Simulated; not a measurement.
CsCl:
```
CELL_PARAMETERS angstrom
      0.00000     3.36829     3.36829
      3.36829     0.00000     3.36829
      3.36829     3.36829     0.00000
ATOMIC_POSITIONS crystal
  Cs 0.00000 0.00000 0.00000
  Cl 0.50000 0.50000 0.50000
```

Relaxed with LDA. Special points in fractions of this cell's reciprocal vectors: Γ (0.000, 0.000, 0.000); X (0.500, 0.000, 0.500); U (0.625, 0.250, 0.625); K (0.375, 0.375, 0.750); L (0.500, 0.500, 0.500); W (0.500, 0.250, 0.750).

Q: List the band energies nearest the valence-band maximum at these points for LDA in a plane-wave PAW code.

A: In eV from the valence-band maximum; about four levels below and three above (degenerate sets whole), none deeper than 8.9 eV; points with the same levels are listed once.

```
k                                below                above
-  -----------------------------------  -------------------
Γ  -5.47 -5.47 -5.47 -0.15 -0.15 -0.15  4.73 6.74 6.74 6.74
X         -5.73 -5.73 -0.06 -0.06 0.00       4.98 7.43 8.98
U              -5.64 -0.44 -0.32 -0.05       5.80 7.81 8.27
L        -5.48 -5.48 -0.98 -0.64 -0.64  6.86 7.67 8.84 8.84
W              -5.49 -0.67 -0.06 -0.06       6.57 6.57 8.19
```

Space group Fm-3m (rock salt). The workflow started from a Materials Project entry (that database holds measured and hypothetical structures alike); the Crystallography Open Database files this formula in space group No. 225, but the cells were not matched. It is not the phase usual at ambient conditions (space group No. 221). Symmetry was held in the LDA relaxation; its stability against distortions is not shown here. Scalar-relativistic: spin–orbit coupling is off unless named, which matters more the heavier the elements.

Potentials: the earlier of the program's two PAW sets. The files were generated under PBE; for other functionals the program regenerates the frozen cores, and for LDA and PBEsol the local potential too.
